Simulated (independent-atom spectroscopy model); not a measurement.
## X-ray reflectivity of GaN / ZrN / CdTe / InP

Simulated: specular X-ray reflectivity by Parratt recursion with Névot-Croce roughness and Henke factors; no beam divergence or background; θ is the grazing angle of incidence, not 2θ. Photon energy 8047.8 eV; layers from the top.

```csv
layer,density (g/cm³),thickness (nm),roughness of its top (nm)
GaN,5.65,30,0.45
ZrN,6.49,2.08,0.69
CdTe,5.74,6.74,0.69
InP,4.81,substrate,0.29
```

| θ (°) | log₁₀ R |
| --- | --- |
| 0.08 | -0.01 |
| 0.11 | -0.01 |
| 0.14 | -0.01 |
| 0.17 | -0.01 |
| 0.2 | -0.02 |
| 0.23 | -0.02 |
| 0.26 | -0.03 |
| 0.29 | -0.04 |
| 0.32 | -0.11 |
| 0.35 | -0.92 |
| 0.38 | -0.82 |
| 0.41 | -1.63 |
| 0.44 | -1.27 |
| 0.47 | -1.52 |
| 0.5 | -2.00 |
| 0.53 | -1.93 |
| 0.56 | -1.88 |
| 0.59 | -2.06 |
| 0.62 | -2.47 |
| 0.65 | -2.49 |
| 0.68 | -2.24 |
| 0.71 | -2.35 |
| 0.74 | -2.93 |
| 0.77 | -2.91 |
| 0.8 | -2.53 |
| 0.83 | -2.64 |
| 0.86 | -3.22 |
| 0.89 | -3.26 |
| 0.92 | -2.90 |
| 0.95 | -2.97 |
| 0.98 | -3.33 |
| 1.01 | -3.52 |
| 1.04 | -3.36 |
| 1.07 | -3.32 |
| 1.1 | -3.40 |
| 1.13 | -3.61 |
| 1.16 | -3.82 |
| 1.19 | -3.68 |
| 1.22 | -3.53 |
| 1.25 | -3.67 |
| 1.28 | -4.12 |
| 1.31 | -4.02 |
| 1.34 | -3.74 |
| 1.37 | -3.83 |
| 1.4 | -4.26 |
| 1.43 | -4.29 |
| 1.46 | -4.03 |
| 1.49 | -4.09 |
| 1.52 | -4.37 |
| 1.55 | -4.40 |

The reflectivity stays below one half from 0.35° on. Away from its ends the grid shows 10 minima deeper than 0.02 in log₁₀ R, and log₁₀ R is -4.4 at 1.55°. Above the critical angle this step would barely resolve the fastest fringes.
